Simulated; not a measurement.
An input:

Input:
```yaml
crystal:
  lattice:
    - [5.1639778352, 0.0, 0.0]
    - [-2.5819889176, 4.4721359898, 0.0]
    - [0.0, 0.0, 2.891135494]
  atoms:
    - { symbol: Ta, position: [0.0, 0.0, 0.0] }
    - { symbol: Ta, position: [0.3333333333, 0.6666666667, 0.5] }
    - { symbol: Ta, position: [0.6666666667, 0.3333333333, 0.5] }
    - { symbol: N, position: [0.5, 0.0, 0.0] }
    - { symbol: N, position: [0.5, 0.5, 0.0] }
    - { symbol: N, position: [0.0, 0.5, 0.0] }
kpoints:
  mp_grid: { grid: [9, 9, 14] }
  band_path:
    path:
      - [[0.0, 0.0, 0.0], [0.5, 0.0, 0.0], [0.3333333333, 0.3333333333, 0.0], [0.0, 0.0, 0.0], [0.0, 0.0, 0.5], [0.5, 0.0, 0.5], [0.3333333333, 0.3333333333, 0.5], [0.0, 0.0, 0.5]]  # Γ-M-K-Γ-A-L-H-A
      - [[0.5, 0.0, 0.5], [0.5, 0.0, 0.0]]  # L-M
      - [[0.3333333333, 0.3333333333, 0.5], [0.3333333333, 0.3333333333, 0.0]]  # H-K
    npoints: 12
basis: { xc_grid: 2 }
hamiltonian:
  xc: lda
  pseudopotentials: { kind: paw }
scf:
  n_extra_bands: 12
  convergence: { dr2_threshold: 0.0000000001 }
  occupations: { method: gaussian, width: 0.05 }
checkpoint: { write: metal.run }
output:
  forces: true
  stress: true
  eigenvalues: true
  cutoff_correction: 700 eV
  dos:
    e_range: [-15.0, 12.0]
    de: 0.05
    nscf_kmesh: { grid: [14, 14, 21] }
    projected: { site_lists: { cell: [N, Ta] } }
```

### Question
How many symmetry operations and irreducible k-points will the run report?

### Answer
24 operations, 96 of 1134 k-points.

### Question
With a cutoff of 420 eV, how many plane waves at Γ?

### Answer
1287.

It took around 40 core-seconds (rough) on shared server cores.

Space group P6/mmm. The workflow started from an entry of the Crystallography Open Database (COD), which files this formula under 5 space groups. The LDA relaxation kept the symmetry of its start. At this level the phase is dynamically unstable (imaginary phonons). No spin polarisation was allowed. Spin–orbit coupling is left out wherever it is not named.

Potentials: the later of the program's two PAW sets.

The program is a plane-wave DFT code.
